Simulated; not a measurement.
PtS-type RaS

Computed with an electronic-structure code (plane waves, PAW, 600 eV cutoff): PBEsol, scalar-relativistic, no spin polarisation, Γ-centred 8×8×4 mesh, 0.05 eV Gaussian smearing; PAW files: the program's generated set soft_2.

```
CELL_PARAMETERS angstrom
4.63814 0.00000 0.00000
0.00000 4.63814 0.00000
0.00000 0.00000 8.33388
ATOMIC_POSITIONS crystal
Ra 0.00000 0.50000 0.00000
Ra 0.50000 0.00000 0.50000
S 0.00000 0.00000 0.25000
S 0.00000 0.00000 0.75000
```

This is a trial structure: the heavier alkaline earths' oxides and chalcogenides take the rock-salt structure.

The cell above was scaled in volume, and shape and atoms were relaxed at each volume within its symmetry. Energies are counted from the cell above.

Cell and atoms are those of this level's equilibrium.

```json
{"V (Å³/atom)": "43.03", "ΔE (meV/atom)": "?", "P (GPa)": "?", "gap on the mesh (eV)": "?"}
{"V (Å³/atom)": "43.92", "ΔE (meV/atom)": "1.3", "P (GPa)": "0.50", "gap on the mesh (eV)": "0.70"}
{"V (Å³/atom)": "44.82", "ΔE (meV/atom)": "0.0", "P (GPa)": "-0.02", "gap on the mesh (eV)": "0.69"}
{"V (Å³/atom)": "45.72", "ΔE (meV/atom)": "1.5", "P (GPa)": "-0.50", "gap on the mesh (eV)": "0.67"}
{"V (Å³/atom)": "46.61", "ΔE (meV/atom)": "5.5", "P (GPa)": "-0.93", "gap on the mesh (eV)": "0.66"}
```

Task: Fill in the withheld row.

Result: ΔE (meV/atom): 5.7, P (GPa): 1.07, gap on the mesh (eV): 0.70.

Task: What do the points give for the equilibrium volume, the bulk modulus and its pressure derivative (third-order Birch–Murnaghan)?

Result: V0 = 44.79 Å³/atom, B0 = 25 GPa, B0′ = 3.3.

B0·V0 = 24.9 GPa × 44.79 Å³ = 6.97 eV/atom sets the scale: near the minimum ΔE ≈ ½ B0 V0 x², with x = V/V0 − 1, and a pressure of 0.25 GPa squeezes the volume by about 1 %. At the ends of the curve: x = −3.9 % predicts 5.4 meV/atom and the run gives 5.7; x = +4.1 % predicts 5.8 meV/atom and the run gives 5.5. The lopsidedness is anharmonic: atoms resist being pushed together more than being pulled apart.

Semilocal functionals underestimate band gaps, commonly by a third or more. For elements this heavy, spin–orbit coupling would shift levels and gaps; it isn't included here.

Wall times with 4 atoms in the input, where recorded: PBEsol fixed-volume relaxation (4 runs), 26 to 27 s each; PBEsol single point, 32 s. They ran on 4 threads (processor not recorded). Each time covers all that its run computed. The program was a development build.
